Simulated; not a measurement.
The relaxed structure here is a generated cell of Ag: the first start was made by placing the elements on the sites of a structure type, and the end was not matched to a known phase here, so it may be hypothetical. Known forms of Ag include space group No. 225.

The end point of a relaxation of Ag. Space group Fd-3m (No. 227), diamond type. Calculation: r2SCAN (plane waves to 500 eV, PAW, scalar-relativistic).

```cif
data_Ag8
_chemical_formula_sum 'Ag8'
_space_group_name_H-M_alt 'Fd-3m :1'
_space_group_IT_number 227
_space_group_name_Hall 'F 4d 2 3 -1d'
_cell_length_a 6.09719
_cell_length_b 6.09719
_cell_length_c 6.09719
_cell_angle_alpha 90.000
_cell_angle_beta 90.000
_cell_angle_gamma 90.000
loop_
_atom_site_label
_atom_site_type_symbol
_atom_site_symmetry_multiplicity
_atom_site_Wyckoff_symbol
_atom_site_fract_x
_atom_site_fract_y
_atom_site_fract_z
_atom_site_occupancy
Ag1 Ag 8 a 0.00000 0.00000 0.00000 1
```
(The calculation used a cell of 2 atoms; values per cell refer to that cell.)

For Ag, the volume per atom comes out as 28.33 Å³ and the band gap is no gap (metallic). The density of states at the Fermi level comes out as about 0.29 states/eV/atom (0.05 eV Fermi–Dirac broadening, 13×13×13 k-mesh) and the shortest distances is Ag–Ag 2.64 Å. The k-mesh comes out as 13×13×13.

No spin polarisation in the result.

The run could not lower the symmetry of its start; a shaken copy of this end point relaxes with r2SCAN to Fm-3m (No. 225), 0.87 eV/atom lower.
